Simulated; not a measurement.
# Pa3Te

The computed numbers are results of PBEsol, scalar-relativistic (collinear spin) in a plane-wave PAW code at 420 eV, Γ-centred 8×8×8 mesh, 0.05 eV Gaussian smearing; PAW files: the program's generated set soft_2.

```cif
data_structure
_symmetry_space_group_name_H-M 'Pm-3m'
_symmetry_Int_Tables_number 221
_cell_length_a 4.5128
_cell_length_b 4.5128
_cell_length_c 4.5128
_cell_angle_alpha 90.000
_cell_angle_beta 90.000
_cell_angle_gamma 90.000
_cell_volume 91.90
loop_
_atom_site_label
_atom_site_type_symbol
_atom_site_symmetry_multiplicity
_atom_site_Wyckoff_symbol
_atom_site_fract_x
_atom_site_fract_y
_atom_site_fract_z
_atom_site_occupancy
Pa1 Pa 3 c 0.00000 0.50000 0.50000 1
Te1 Te 1 a 0.00000 0.00000 0.00000 1
```

The chain of runs began from a structure of the Materials Project database, expanded in volume; all values here are this work's own. Such entries can be computed or ordered models and not known phases.

Magnetic state: non-magnetic, site spin moments none.

Which orbitals carry the states at the Fermi level, and how many states are there?

Within 0.1 eV of it: Pa 5f 66 %, Pa 6d 27 % (shares among the projected shells; no valence p shell of Pa is among them). The density of states at the Fermi level is about 4.9 states/eV per cell, averaged over 0.3 eV.

Density of states (tetrahedra, averaged over 0.4 eV; states/eV per cell of 4 atoms; energy in eV from the Fermi level; projections on Löwdin-orthogonalised atomic orbitals, summed over sites):

```tsv
E	total	Pa 5f up	Pa 5f down	Pa 6d down	Pa 6d up	Te 5p
-5.65	2.4	0.0	0.0	0.4	0.4	1.0
-5.25	1.6	0.0	0.0	0.3	0.3	0.8
-4.85	2.2	0.1	0.1	0.4	0.4	1.1
-4.45	4.0	0.1	0.1	0.6	0.6	2.0
-4.05	3.3	0.1	0.1	0.5	0.5	1.7
-3.65	1.1	0.1	0.1	0.2	0.2	0.5
-3.25	0.5	0.0	0.0	0.1	0.1	0.1
-2.85	0.8	0.0	0.0	0.3	0.3	0.0
-2.45	2.2	0.1	0.1	0.8	0.8	0.0
-2.05	3.9	0.3	0.3	1.4	1.4	0.1
-1.65	3.8	0.4	0.4	1.3	1.3	0.1
-1.25	4.4	0.6	0.6	1.3	1.3	0.1
-0.85	4.9	1.1	1.1	1.1	1.1	0.1
-0.45	8.9	2.8	2.8	1.3	1.3	0.2
-0.05	5.2	1.7	1.7	0.7	0.7	0.1
0.35	7.2	2.9	2.9	0.5	0.5	0.1
0.75	13.0	5.6	5.6	0.6	0.6	0.1
1.15	17.5	7.4	7.4	1.0	1.0	0.1
1.55	13.4	6.0	6.0	0.4	0.4	0.1
1.95	20.2	9.0	9.0	0.8	0.8	0.2
2.35	15.4	6.5	6.5	0.8	0.8	0.2
2.75	8.6	2.7	2.7	1.1	1.1	0.4
3.15	6.1	1.3	1.3	1.2	1.2	0.2
3.55	4.7	0.7	0.7	1.1	1.1	0.2
3.95	4.6	0.5	0.5	1.4	1.4	0.1
4.35	4.4	0.4	0.4	1.5	1.5	0.1
4.75	3.6	0.3	0.3	1.2	1.2	0.2
5.15	5.0	0.3	0.3	1.7	1.7	0.2
```

The calculation's cell holds 55 valence electrons, an odd number. Without magnetic order each band takes two, so one stays part-filled and the crystal must be a metal. (Only strong correlation, outside this picture, could make a Mott insulator of it.)

These numbers lack spin–orbit coupling. The starting moments died out; a magnetic state reached from other starts isn't excluded.

Timing: the run behind this (4 atoms in its input, 2 SCF iterations) took 37 s of wall time on 4 threads (processor not recorded). The program was a development build.
